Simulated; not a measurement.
Au$_{2}$S in space group Pn-3m (No. 224; S on 2a, Au on 4c) under volume change, plane-wave PAW r²SCAN, scaled uniformly.

| V (Å³/atom) | E − E(relaxed) (meV/atom) | P (GPa) | gap on the k-mesh (eV) |
|---|---|---|---|
| 22.303 | 59.0 | 9.43 | 1.99 |
| 23.039 | 24.6 | 5.69 | 2.15 |
| 23.774 | 5.8 | 2.59 | 2.30 |
| 24.509 | 0.0 | 0.00 | 2.43 |
| 25.244 | 5.1 | -2.14 | 2.34 |
| 25.980 | 19.1 | -3.92 | 2.18 |
| 26.715 | 40.6 | -5.40 | 2.03 |

Problem. What does a third-order Birch–Murnaghan fit give for V₀, B₀ and B′?

Solution. V₀ = 24.51 Å³/atom, B₀ = 78.3 GPa, B′ = 5.2.

The workflow started from a Materials Project entry (that database holds measured and hypothetical structures alike); the Crystallography Open Database files this formula in space group No. 224, but the cells were not matched. Its standing as an ambient phase is unchecked. The r²SCAN relaxation kept the symmetry of its start; whether a distortion lowers the energy is not shown. Scalar-relativistic: spin–orbit coupling is off unless named, which matters more the heavier the elements.

Potentials: the later of the program's two PAW sets.
